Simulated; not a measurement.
A starting guess for KTaO$_{3}$:

```xyz
5
Lattice="4.0288 0.0000 0.0000 0.0000 4.0288 0.0000 0.0000 0.0000 4.0288" Properties=species:S:1:pos:R:3 pbc="T T T"
K      0.0000     0.0000     0.0000
Ta     2.0144     2.0144     2.0144
O      0.0000     2.0144     2.0144
O      2.0144     2.0144     0.0000
O      2.0144     0.0000     2.0144
```

Q: What pressure does the unnamed program at the PBE level (PAW) find here?

A: -0.6 GPa.

Q: Cell and atoms are relaxed under the start's symmetry. What changes?

A: The volume shrinks by 0.3 % and the energy changes by 0 meV/atom; space group Pm-3m. Structure at the end of this first relaxation, on a coarse k-mesh:
```xyz
5
Lattice="4.0245 0.0000 0.0000 0.0000 4.0245 0.0000 0.0000 0.0000 4.0245" Properties=species:S:1:pos:R:3 pbc="T T T"
K      0.0000     0.0000     0.0000
Ta     2.0123     2.0123     2.0123
O      0.0000     2.0123     2.0123
O      2.0123     2.0123     0.0000
O      2.0123     0.0000     2.0123
```

The cell was relaxed with PBE under the symmetry of its start. The run is not spin-polarised. Spin–orbit coupling is left out wherever it is not named.

Potentials: the later of the program's two PAW sets.
